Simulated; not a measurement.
Cr₃Si:
```yaml
crystal:
  lattice:
    - [4.47972, 0.00000, 0.00000]
    - [0.00000, 4.47972, 0.00000]
    - [0.00000, 0.00000, 4.47972]
  atoms:
    - { symbol: Si, position: [0.00000, 0.00000, 0.00000] }
    - { symbol: Si, position: [0.50000, 0.50000, 0.50000] }
    - { symbol: Cr, position: [0.00000, 0.50000, 0.25000] }
    - { symbol: Cr, position: [0.00000, 0.50000, 0.75000] }
    - { symbol: Cr, position: [0.25000, 0.00000, 0.50000] }
    - { symbol: Cr, position: [0.75000, 0.00000, 0.50000] }
    - { symbol: Cr, position: [0.50000, 0.75000, 0.00000] }
    - { symbol: Cr, position: [0.50000, 0.25000, 0.00000] }
```

Relaxed with r²SCAN.

Problem. Map the valence electron density (e/Å³), cut off at 2 on the plane through (0.000, 0.000, 0.000) spanned by u = [1, 0, 0] and v = [0, 1, 0] in lattice vectors, from r²SCAN (plane waves, PAW).

Solution. x is the fraction of u, y of v (the angle between them is 90°; rows are the nearest grid lines); atoms in the plane: Si at (0.00, 0.00), Cr at (0.50, 0.75), Cr at (0.50, 0.25).
```
y \ x   0.000  0.0909  0.182  0.273  0.364  0.455  0.545  0.636  0.727  0.818  0.909   1.00
------  -----  ------  -----  -----  -----  -----  -----  -----  -----  -----  -----  -----
1.00    0.043   0.195  0.439  0.385  0.398  0.540  0.540  0.398  0.385  0.439  0.195  0.043
0.909   0.195   0.327  0.426  0.368  0.553   1.76   1.76  0.553  0.368  0.426  0.327  0.195
0.864   0.357   0.414  0.400  0.366   1.06   2.00   2.00   1.06  0.366  0.400  0.414  0.357
0.773   0.422   0.391  0.336  0.412   2.00   2.00   2.00   2.00  0.412  0.336  0.391  0.422
0.682   0.374   0.343  0.304  0.375   2.00   2.00   2.00   2.00  0.375  0.304  0.343  0.374
0.636   0.398   0.355  0.303  0.333   1.05   2.00   2.00   1.05  0.333  0.303  0.355  0.398
0.545   0.540   0.423  0.318  0.304  0.397  0.686  0.686  0.397  0.304  0.318  0.423  0.540
0.455   0.540   0.423  0.318  0.304  0.397  0.686  0.686  0.397  0.304  0.318  0.423  0.540
0.364   0.398   0.355  0.303  0.333   1.05   2.00   2.00   1.05  0.333  0.303  0.355  0.398
0.318   0.374   0.343  0.304  0.375   2.00   2.00   2.00   2.00  0.375  0.304  0.343  0.374
0.227   0.422   0.391  0.336  0.412   2.00   2.00   2.00   2.00  0.412  0.336  0.391  0.422
0.136   0.357   0.414  0.400  0.366   1.06   2.00   2.00   1.06  0.366  0.400  0.414  0.357
0.0909  0.195   0.327  0.426  0.368  0.553   1.76   1.76  0.553  0.368  0.426  0.327  0.195
0.000   0.043   0.195  0.439  0.385  0.398  0.540  0.540  0.398  0.385  0.439  0.195  0.043
```

The density is the valence pseudo-density with augmentation charge, so density and ELF within about 1 Å of a nucleus are not all-electron values.

Space group Pm-3n (A15 (Cr3Si type)). The r²SCAN relaxation kept the symmetry of its start; of distortions, only those at the zone centre were tested. The workflow began spin-polarised and lost its moments.

Potentials: the later of the program's two PAW sets.
